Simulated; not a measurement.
The relaxed structure here is a generated cell of WC: the first start was made by placing the elements on the sites of a structure type, and the end was not matched to a known phase here, so it may be hypothetical. Known forms of WC include space group No. 187.

The end point of a relaxation of WC. Space group Pnma (No. 62). The numbers are results of r2SCAN (plane waves to 500 eV, PAW, scalar-relativistic), not measurements.

```cif
data_C4W4
_chemical_formula_sum 'W4 C4'
_space_group_name_H-M_alt 'P 1'
_space_group_IT_number 1
_cell_length_a 5.40939
_cell_length_b 3.96126
_cell_length_c 4.08059
_cell_angle_alpha 90.000
_cell_angle_beta 90.000
_cell_angle_gamma 90.000
loop_
_space_group_symop_operation_xyz
  'x, y, z'
loop_
_atom_site_label
_atom_site_type_symbol
_atom_site_fract_x
_atom_site_fract_y
_atom_site_fract_z
_atom_site_occupancy
W1 W 0.20995 0.25000 0.10495 1
W2 W 0.29005 0.75000 0.60495 1
W3 W 0.79005 0.75000 0.89505 1
W4 W 0.70995 0.25000 0.39505 1
C1 C 0.12240 0.25000 0.59584 1
C2 C 0.37760 0.75000 0.09584 1
C3 C 0.87760 0.75000 0.40416 1
C4 C 0.62240 0.25000 0.90416 1
```

For WC, the volume per atom comes out as 10.93 Å³ and the density is 14.88 g/cm³. The band gap is no gap (metallic), the density of states at the Fermi level comes out as about 0.25 states/eV/atom (0.05 eV Fermi–Dirac broadening, 9×12×11 k-mesh) and the shortest distances is C–W 2.06 Å; C–C 2.51 Å; W–W 2.88 Å. The k-mesh is 9×12×11.

Band energies at high-symmetry points (eV from the Fermi level; labels of this space group; no spin-orbit coupling), from −5 eV up to 3.1 eV:

| point | energies |
|---|---|
| Γ | -4.94 -4.21 -4.06 -3.79 -3.40 -2.73 -2.68 -2.50 -1.79 -1.57 -0.49 -0.03 0.76 0.91 2.21 2.29 2.61 |
| X | -4.92 -4.92 -4.13 -4.13 -3.87 -3.87 -2.16 -2.16 -1.96 -1.96 0.44 0.44 1.73 1.73 2.41 2.41 2.78 2.78 |
| S | -4.17 -4.17 -4.17 -4.17 -3.07 -3.07 -3.07 -3.07 -2.32 -2.32 -2.32 -2.32 1.42 1.42 1.42 1.42 |
| Y | -4.60 -4.60 -3.85 -3.85 -3.04 -3.04 -2.70 -2.70 -2.59 -2.59 -2.33 -2.33 0.81 0.81 1.55 1.55 2.96 2.96 |
| Z | -3.90 -3.90 -2.95 -2.95 -1.11 -1.11 -0.81 -0.81 0.25 0.25 1.40 1.40 |
| U | -3.99 -3.99 -3.68 -3.68 -0.80 -0.80 -0.12 -0.12 1.36 1.36 1.99 1.99 3.01 3.01 |
| R | -4.07 -4.07 -4.07 -4.07 -0.90 -0.90 -0.90 -0.90 2.05 2.05 2.05 2.05 |
| T | -4.10 -4.10 -2.34 -2.34 -2.11 -2.11 -0.98 -0.98 0.80 0.80 1.61 1.61 |

No spin polarisation in the result.

The run could not lower the symmetry of its start; a shaken copy of this end point relaxes with r2SCAN to P4/nmm (No. 129), 0.25 eV/atom lower.
